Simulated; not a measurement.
Computed with an electronic-structure code (plane waves, PAW, 600 eV cutoff): PBEsol, scalar-relativistic, no spin polarisation, 8×8×8 k-mesh, Gaussian smearing of 0.05 eV; PAW files: the program's generated set soft_2.

A crystal of composition XBi, relaxed at this level of theory, gives this pattern between 10° and 80°.

Cu Kα1 powder pattern (kinematic, no thermal factors).
2θ (°) (relative intensity): 26.19 (100), 37.38 (81), 46.21 (30), 53.89 (15), 60.88 (41), 67.42 (30), 79.70 (10)

Q: Which lattice and cell does the pattern come from?

A: Cubic, space group Fm-3m (No. 225), a = 6.800 Å, b = 6.800 Å, c = 6.800 Å, α = 90.00°, β = 90.00°, γ = 90.00°. The line positions fix the lattice at most, not the space group, and lines under 1 % of the strongest aren't listed; this is the group of the computed cell.

A compound XBi has these computed properties.

```json
{"Band gap": "zero (metallic)", "Density of states at the Fermi level": "0.07 states/(eV·atom) (so small a value isn't resolved on this mesh)", "f electrons (orthogonalised atomic orbitals)": "X 0.37", "Formation energy from the elements (0 K, uncorrected)": "-1.02 eV/atom", "Bulk modulus (Birch–Murnaghan)": "48 GPa", "Pressure derivative B0′": "3.9"}
```

Sites: X on 4b, Bi on 4a.

Q: Which element is X?
A. Fr
B. Ac
C. Pa
D. Th

A: B. X is Ac, so the compound is AcBi.

The structure was built from a prototype; whether the compound forms in it isn't claimed.

Scalar-relativistic only: spin–orbit splittings of the heavy atoms' levels are missing.

Cost: 5 of the runs behind this (PBEsol single point; inputs of 2 atoms) needed 3 to 8.8 s of wall time each (median 3.1 s), on 4 threads (processor not recorded). The program was a development build.
